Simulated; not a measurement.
The relaxed structure here is a generated cell of V2Ge: the first start was made by placing the elements on the sites of a structure type, and the end was not matched to a known phase here, so it may be hypothetical.

A relaxed structure of V₂Ge. Space group P-62m (No. 189). These are r2SCAN (plane waves to 500 eV, PAW, scalar-relativistic) values and carry that method's errors.

Space group P-62m (No. 189); a = 6.745 Å, b = 6.745 Å, c = 3.278 Å, α = 90.00°, β = 90.00°, γ = 120.00°

| atom | site | symmetry | x | y | z |
|---|---|---|---|---|---|
| V | 3f | m2m | 0.0000 | 0.2659 | 0.0000 |
| V | 3g | m2m | 0.4101 | 0.4101 | 0.5000 |
| Ge | 1b | -62m | 0.0000 | 0.0000 | 0.5000 |
| Ge | 2c | -6.. | 0.3333 | 0.6667 | 0.0000 |

| Quantity | Result |
|---|---|
| Volume per atom | 14.35 Å³ |
| Density | 6.73 g/cm³ |
| Band gap | zero (metallic) |
| Density of states at the Fermi level | about 0.47 states/eV/atom (0.05 eV Fermi–Dirac broadening, 8×8×14 k-mesh) |
| Magnetic moment | net 0.34 μB/atom, ferrimagnetic |
| Shortest distances | Ge–V 2.43 Å; V–V 2.73 Å; Ge–Ge 3.28 Å |
| k-mesh | 8×8×14 |

Spin state reached: ferrimagnetic (net 0.34 μB/atom), from parallel starting moments; other spin orders were not run from this start.

The run could not lose the symmetry of its start: the end is stationary, and may be a saddle point rather than a minimum.
